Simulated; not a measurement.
MnF₂:
```yaml
crystal:
  lattice:
    - [3.49043, -3.49043, 0.00000]
    - [3.49043, 3.49043, 0.00000]
    - [0.00000, 0.00000, 3.32089]
  atoms:
    - { symbol: Mn, position: [0.50000, 0.50000, 0.50000] }
    - { symbol: Mn, position: [0.00000, 0.00000, 0.00000] }
    - { symbol: F, position: [0.69651, 0.30349, 0.00000] }
    - { symbol: F, position: [0.30349, 0.69651, 0.00000] }
    - { symbol: F, position: [0.19651, 0.19651, 0.50000] }
    - { symbol: F, position: [0.80349, 0.80349, 0.50000] }
```

Relaxed with PBE. The run started spin-polarised and ended antiferromagnetic, with the two Mn moments opposed. Special points in fractions of this cell's reciprocal vectors: Γ (0.000, 0.000, 0.000); Y (-0.500, 0.500, 0.000); C0 (-0.500, 0.500, 0.000); Σ0 (0.500, 0.500, 0.000); Z (0.000, 0.000, 0.500); A0 (0.500, 0.500, 0.500); E0 (-0.500, 0.500, 0.500); T (-0.500, 0.500, 0.500); S (0.000, 0.500, 0.000); R (0.000, 0.500, 0.500).

Q: List the band energies nearest the valence-band maximum at these points for DFT-PBE with PAW potentials.

A: In eV from the valence-band maximum; about four levels below and three above (degenerate sets whole), none deeper than 8.9 eV; points with the same levels are listed once.

| k | below | above |
|---|---|---|
| Γ ↑ | -1.38 -1.21 -0.37 -0.06 | 2.24 2.63 3.12 3.13 |
| Y ↑ | -1.37 -1.14 -0.53 -0.05 | 2.70 3.11 3.12 |
| Z ↑ | -1.36 -1.12 -0.49 -0.24 | 2.89 2.94 3.05 |
| A0 ↑ | -1.38 -1.22 -0.51 -0.09 | 2.87 2.92 3.12 |
| S ↑ | -1.33 -1.19 -0.09 0.00 | 2.64 3.08 3.09 |
| R ↑ | -1.38 -1.22 -0.59 -0.06 | 2.87 2.93 3.11 |

Space group P4_2/mnm (rutile). The cell was relaxed with PBE under the symmetry of its start, as lowered by the spin order. Spin order of the final state: antiferromagnetic, chosen from 5 collinear starts compared on coarse meshes (ties went to the first, and starts can fall back to one state), not a proven ground state. No Hubbard U is applied. Point labels and valley counts follow the cell and symmetry of the run, lower than the named group.

Potentials: the later of the program's two PAW sets.
